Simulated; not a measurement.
KH (zincblende), relaxed with r2SCAN, was run in a plane-wave code under altered settings. All numbers are computed, without spin polarisation but where a row says otherwise.

```yaml
crystal:
  lattice:
    - [0.00000, 3.10423, 3.10423]
    - [3.10423, 0.00000, 3.10423]
    - [3.10423, 3.10423, 0.00000]
  atoms:
    - { symbol: K, position: [0.00000, 0.00000, 0.00000] }
    - { symbol: H, position: [0.25000, 0.25000, 0.25000] }
```

The base run's other keys:
```yaml
kpoints:
  mp_grid: { grid: [4, 4, 4] }
hamiltonian:
  xc: hse06
scf:
  occupations: { method: fixed }
  n_extra_bands: 4
```

It takes 10 iterations with 1211 plane waves at 420 eV and 8 k points, and leaves a mean stress of -0.05 GPa. The gap over this mesh is 4.599 eV.

Outcomes, with energy and stress as changes against the base:
```csv
setting,outcome,ΔF (meV/atom),Δ mean stress (GPa),gap on the mesh (eV),iterations
"PBE hybrid, exx coeff 0.1, omega 0.2078 1/Å",converged,–,0.0,4.022,9
"PBE hybrid, exx coeff 0.5, omega 0.2078 1/Å",converged,–,-0.1,5.589,14
"PBE hybrid, exx coeff 0.2, omega 0.3 1/Å",converged,–,0.0,4.229,9
"PBE hybrid, exx coeff 0.05, omega 0.3 1/Å",converged,–,+0.1,3.789,9
basis.ecutwfc: 350,"converged, warned",+2.8,0.0,4.598,9
```
A dash marks a value that wasn't obtained or can't be compared. Stress is positive in compression.

- PBE hybrid, exx coeff 0.1, omega 0.2078 1/Å. That is 10 % exact exchange, screened with ω = 0.2078 1/Å, against HSE06's 25 % screened at 0.208 1/Å. The mean stress moves by 0.0 GPa and the gap on the mesh by -0.577 eV (to 4.022). Totals of different functionals aren't comparable.
- PBE hybrid, exx coeff 0.5, omega 0.2078 1/Å. That is 50 % exact exchange, screened with ω = 0.2078 1/Å, against HSE06's 25 % screened at 0.208 1/Å. The mean stress moves by -0.1 GPa and the gap on the mesh by +0.990 eV (to 5.589). Totals of different functionals aren't comparable.
- PBE hybrid, exx coeff 0.2, omega 0.3 1/Å. That is 20 % exact exchange, screened with ω = 0.3 1/Å, against HSE06's 25 % screened at 0.208 1/Å. The mean stress moves by 0.0 GPa and the gap on the mesh by -0.370 eV (to 4.229). Totals of different functionals aren't comparable.
- PBE hybrid, exx coeff 0.05, omega 0.3 1/Å. That is 5 % exact exchange, screened with ω = 0.3 1/Å, against HSE06's 25 % screened at 0.208 1/Å. The mean stress moves by +0.1 GPa and the gap on the mesh by -0.810 eV (to 3.789). Totals of different functionals aren't comparable.
- basis.ecutwfc: 350. 893 plane waves in place of 1211. The free energy moves by +2.8 meV an atom, the mean stress by 0.0 GPa and the gap on the mesh by -0.001 eV (to 4.598). The basis is too small: these are errors of the cutoff. Warned: cutoff below recommended.

The stress of a hybrid is loosely converged in these runs.

The meshes of the hybrids are coarse, so their gaps aren't converged to the digits shown.

Cost: 6 timed runs behind this (inputs of 2 atoms) took 5.4 to 7.4 s of wall time each (median 6 s), on 4 threads (processor not recorded). Among them: HSE06 single point, 6.6 s. Launch command: `dft run input.yaml --threads 4 --pin off --max-ram 3686MiB --backend cpu --events-out ev --progress --plain --runs-dir out`. The program was a development build.
